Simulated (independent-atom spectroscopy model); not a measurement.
## YB₄Ir₄: photoelectron survey

Material: YB₄Ir₄, density 12.988 g/cm³ (from a DFT-relaxed cell). Peak areas are calculated for a homogeneous solid (computed cross sections, dipole angular factors, TPP-2M paths, tabulated binding energies of the elements, no chemical shifts). The TPP-2M gap parameter is set to 0, which shortens the paths if the solid is an insulator. Listed are full shells bound by more than 14 eV, with kinetic energy above 150 eV and area above 1 % of the strongest (a doublet is listed only if both partners pass the cuts on binding and kinetic energy, and then whole if its stronger partner passes 1 %); Auger lines and the 2s levels of N, O and F are left out, and shallow levels are bands in real solids.

Conditions: photon energy 1486.7 eV, 60° between source and analyser.

```csv
binding energy (eV),assignment,relative intensity
23.1,Y 4p3/2,1.6
24.4,Y 4p1/2,0.85
48.0,Ir 5p3/2,10.7
60.8,Ir 4f7/2,79.9
63.0,Ir 5p1/2,4.6
63.8,Ir 4f5/2,62.8
95.2,Ir 5s,4.7
155.8,Y 3d5/2,8.7
157.7,Y 3d3/2,6.0
188.0,B 1s,4.9
296.3,Ir 4d5/2,100.0
298.8,Y 3p3/2,11.2
310.6,Y 3p1/2,5.7
311.9,Ir 4d3/2,67.8
392.0,Y 3s,4.5
495.8,Ir 4p3/2,46.0
577.8,Ir 4p1/2,16.4
691.1,Ir 4s,13.6
```

**Question.** How do the shares of the listed intensity compare with the atomic fractions?

**Answer.** Ir: 90.3 % of the intensity, 44.4 % of the atoms; Y: 8.6 % of the intensity, 11.1 % of the atoms; B: 1.1 % of the intensity, 44.4 % of the atoms. Subshell cross sections and mean free paths differ from peak to peak.
